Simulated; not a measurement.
hypothetical Ni (simple cubic)

```xyz
1
Lattice="2.3298 0.0000 0.0000 0.0000 2.3298 0.0000 0.0000 0.0000 2.3298" Properties=species:S:1:pos:R:3 pbc="T T T"
Ni     0.0000     0.0000     0.0000
```

The relaxed cell is deformed in two ways at once: its volume V is scaled, and at that volume it is stretched along z (the c axis of the conventional cell) so that c/a changes. Fractional atomic positions are held.

All values below come from PBE (plane waves to 420 eV, PAW, scalar-relativistic). k mesh 20×20×20 (Γ-centred), Fermi-Dirac smearing 0.05 eV. Stress and pressure are positive under compression. With partly filled bands, the response to shear is sensitive to the k mesh, so small differences along c/a are uncertain. Ni was placed on the given prototype; in this space group it isn't among the measured cells at hand, so it is a hypothetical phase, unless it forms under other conditions; the measured ambient cells at hand have space group No. 225. Ni was relaxed with its symmetry unable to fall. Relaxed Ni ends ferromagnetic. Other magnetic orders were not checked, so this need not be the ground state. The last digit holds for this mesh only.

Changes of P (GPa) from the point V/V₀ = 1.000, (c/a)/(c/a)₀ = 1.000 when one coordinate moves alone (two changes are said to add if the coupling is within 5 % of the smaller one, nearly so within 20 %):

```json
[
 {"point": "V/V₀ = 1.000, (c/a)/(c/a)₀ = 0.880", "change": "5.86"},
 {"point": "V/V₀ = 1.000, (c/a)/(c/a)₀ = 0.920", "change": "2.46"},
 {"point": "V/V₀ = 1.000, (c/a)/(c/a)₀ = 0.960", "change": "0.58"},
 {"point": "V/V₀ = 0.960, (c/a)/(c/a)₀ = 1.000", "change": "6.22"},
 {"point": "V/V₀ = 0.973, (c/a)/(c/a)₀ = 1.000", "change": "3.97"},
 {"point": "V/V₀ = 0.987, (c/a)/(c/a)₀ = 1.000", "change": "1.90"},
 {"point": "V/V₀ = 1.013, (c/a)/(c/a)₀ = 1.000", "change": "-1.76"},
 {"point": "V/V₀ = 1.027, (c/a)/(c/a)₀ = 1.000", "change": "-3.38"},
 {"point": "V/V₀ = 1.040, (c/a)/(c/a)₀ = 1.000", "change": "-4.88"},
 {"point": "V/V₀ = 1.000, (c/a)/(c/a)₀ = 1.040", "change": "0.52"},
 {"point": "V/V₀ = 1.000, (c/a)/(c/a)₀ = 1.080", "change": "1.98"},
 {"point": "V/V₀ = 1.000, (c/a)/(c/a)₀ = 1.120", "change": "4.23"}
]
```

Question: Do the two effects add at V/V₀ = 0.960, (c/a)/(c/a)₀ = 0.920? Give the computed change.

Answer: The sum of the single changes is 6.22 + (2.46) = 8.68; the calculation gives 8.93, so the coupling contributes 0.25 (under 20 % of the smaller single change, nearly additive).

Question: Do the two effects add at V/V₀ = 0.960, (c/a)/(c/a)₀ = 0.880? Give the computed change.

Answer: The sum of the single changes is 6.22 + (5.86) = 12.08; the calculation gives 12.75, so the coupling contributes 0.67 (under 20 % of the smaller single change, nearly additive).

(A scan under strain: stresses follow from slopes of the energy per volume, elastic moduli from its curvatures.)
